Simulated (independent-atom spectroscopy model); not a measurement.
**X-ray reflectivity of B₄C / Si**

Calculated: specular X-ray reflectivity by Parratt recursion with Névot-Croce roughness and Henke factors; no beam divergence or background; θ is the grazing angle of incidence, not 2θ. Photon energy 8047.8 eV; layers from the top.

```tsv
layer	density (g/cm³)	thickness (nm)	roughness of its top (nm)
B₄C	2.32	4.6	0.79
Si	2.33	substrate	0.7
```

(θ (°), log₁₀ R): (0.100, 0.00), (0.150, -0.01), (0.200, -0.02), (0.250, -0.87), (0.300, -1.48), (0.350, -1.90), (0.400, -2.25), (0.450, -2.54), (0.500, -2.79), (0.550, -3.01), (0.600, -3.20), (0.650, -3.37), (0.700, -3.52), (0.750, -3.66), (0.800, -3.79), (0.850, -3.92), (0.900, -4.04), (0.950, -4.18), (1.000, -4.31), (1.050, -4.45), (1.100, -4.60), (1.150, -4.76), (1.200, -4.92), (1.250, -5.09), (1.300, -5.26), (1.350, -5.43), (1.400, -5.59), (1.450, -5.75), (1.500, -5.90), (1.550, -6.04), (1.600, -6.16), (1.650, -6.28), (1.700, -6.39), (1.750, -6.49), (1.800, -6.61), (1.850, -6.73), (1.900, -6.85), (1.950, -6.99), (2.000, -7.14), (2.050, -7.30)

The reflectivity stays below one half from 0.25° on. Away from its ends the grid shows no minima deeper than 0.02 in log₁₀ R, and log₁₀ R is -7.3 at 2.05°.
